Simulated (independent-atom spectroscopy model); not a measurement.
## Data sheet for Mn₂GaCo₄Ge from an independent-atom model

Density 8.619 g/cm³ (from a DFT-relaxed cell); formula mass 488 g/mol; mass fractions Mn 22.5 %, Ga 14.3 %, Co 48.3 %, Ge 14.9 %.

**Photoelectron survey.** Simulated without chemical shifts from Dirac-Slater cross sections, dipole angular factors and TPP-2M paths; analyser transmission is flat. The TPP-2M gap parameter is set to 0, which shortens the paths if the solid is an insulator. At this photon energy non-dipole terms are ignored and TPP-2M is extrapolated. Listed are full shells bound by more than 14 eV, with kinetic energy above 150 eV and area above 1 % of the strongest (a doublet is listed only if both partners pass the cuts on binding and kinetic energy, and then whole if its stronger partner passes 1 %); Auger lines and the 2s levels of N, O and F are left out, and shallow levels are bands in real solids.

Conditions: photon energy 2984.3 eV, 54.7° between source and analyser.

```
binding energy (eV)  assignment  relative intensity
               18.7       Ga 3d                 1.6
               29.2    Ge 3d5/2                 1.3
               29.8    Ge 3d3/2                0.89
               47.2       Mn 3p                 7.7
               58.9    Co 3p3/2                14.5
               59.9    Co 3p1/2                 7.6
               82.3       Mn 3s                 6.0
              100.0    Ga 3p3/2                 6.6
              101.0       Co 3s                14.9
              103.5    Ga 3p1/2                 3.5
              120.8    Ge 3p3/2                 7.6
              124.9    Ge 3p1/2                 4.1
              159.5       Ga 3s                 5.4
              180.1       Ge 3s                 5.8
              638.7    Mn 2p3/2                36.5
              649.9    Mn 2p1/2                19.1
              769.1       Mn 2s                33.3
              778.1    Co 2p3/2               100.0
              793.2    Co 2p1/2                52.4
              925.1       Co 2s                76.1
             1116.4    Ga 2p3/2                41.4
             1143.2    Ga 2p1/2                21.6
             1217.0    Ge 2p3/2                45.4
             1248.1    Ge 2p1/2                23.7
             1299.0       Ga 2s                22.4
             1414.6       Ge 2s                22.8
```

**X-ray fluorescence.** Simulated primary fluorescence of a thick homogeneous sample (Sherman equation, xraylib cascade cross sections); no secondary enhancement or detector response. Only a fixed set of main lines is modelled (Kα, Kβ; from Sc Lℓ, Lη, Lα, Lβ1-4,6,15, Lγ1-3; from Gd Mα and Mβ, which are rough), and Siegbahn partners within 80 eV are merged at their weighted mean. Lines under 1 keV or 0.3 % are left out.

Conditions: 12 keV photons, incidence 60°, take-off 40° from the surface.

```
energy (keV)  assignment  relative intensity  depth (μm)
       5.895    Mn Kα1,2                37.9         3.7
       6.490    Mn Kβ1,3                 5.8         4.3
       6.925    Co Kα1,2               100.0         3.1
       7.649    Co Kβ1,3                15.7         3.6
       9.243    Ga Kα1,2                48.8         2.9
       9.876    Ge Kα1,2                63.2         3.3
      10.263    Ga Kβ1,3                 8.1         3.5
      10.980    Ge Kβ1,3                 9.5         3.4
```

The depth is the 1/e sampling depth of each line in this geometry.
